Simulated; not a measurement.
LaBi (rock salt), relaxed and computed with several functionals (plane waves, PAW).

```tsv
functional	a (Å)	ΔH_f (eV/atom)
r²SCAN	6.662	-1.31
LDA	6.502	-1.07
PBEsol	6.557	-1.06
```

Standing as an ambient phase not checked: LaBi, rock salt. All cells were relaxed under the symmetry of their starts (and spin orders); stability against distortions was not tested throughout. Scalar-relativistic: spin–orbit coupling is off unless named, which matters more the heavier the elements.

Potentials: the later of the program's two PAW sets.

The program is a plane-wave DFT code.

Formation energies count from the lowest solids of the elements computed at the same level, not from gases.
